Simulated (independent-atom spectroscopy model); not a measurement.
## X-ray reflectivity of Zr / Si

Calculated: specular X-ray reflectivity by Parratt recursion with Névot-Croce roughness and Henke factors; no beam divergence or background; θ is the grazing angle of incidence, not 2θ. Photon energy 8047.8 eV; layers from the top.

```
layer  density (g/cm³)  thickness (nm)  roughness of its top (nm)
   Zr             6.28            55.5                       0.88
   Si             2.33       substrate                       0.66
```

```
θ (°)  log₁₀ R
 0.07    -0.01
 0.09    -0.01
 0.11    -0.02
 0.13    -0.02
 0.15    -0.03
 0.17    -0.03
 0.19    -0.03
 0.21    -0.04
 0.23    -0.05
 0.25    -0.06
 0.27    -0.07
 0.29    -0.08
 0.31    -0.11
 0.33    -0.19
 0.35    -0.50
 0.37    -0.84
 0.39    -0.86
 0.41    -1.31
 0.43    -1.21
 0.45    -1.37
 0.47    -1.83
 0.49    -1.46
 0.51    -1.81
 0.53    -2.14
 0.55    -1.75
 0.57    -2.04
 0.59    -2.56
 0.61    -2.04
 0.63    -2.16
 0.65    -2.91
 0.67    -2.43
 0.69    -2.28
 0.71    -2.81
 0.73    -3.02
 0.75    -2.52
 0.77    -2.68
 0.79    -3.54
 0.81    -2.95
 0.83    -2.74
 0.85    -3.18
 0.87    -3.76
 0.89    -3.03
 0.91    -3.03
 0.93    -3.76
 0.95    -3.68
 0.97    -3.19
 0.99    -3.37
 1.01    -4.43
 1.03    -3.69
 1.05    -3.39
```

The reflectivity stays below one half from 0.35° on. Away from its ends the grid shows 10 minima deeper than 0.02 in log₁₀ R, and log₁₀ R is -3.4 at 1.05°. Above the critical angle this step would barely resolve the fastest fringes.
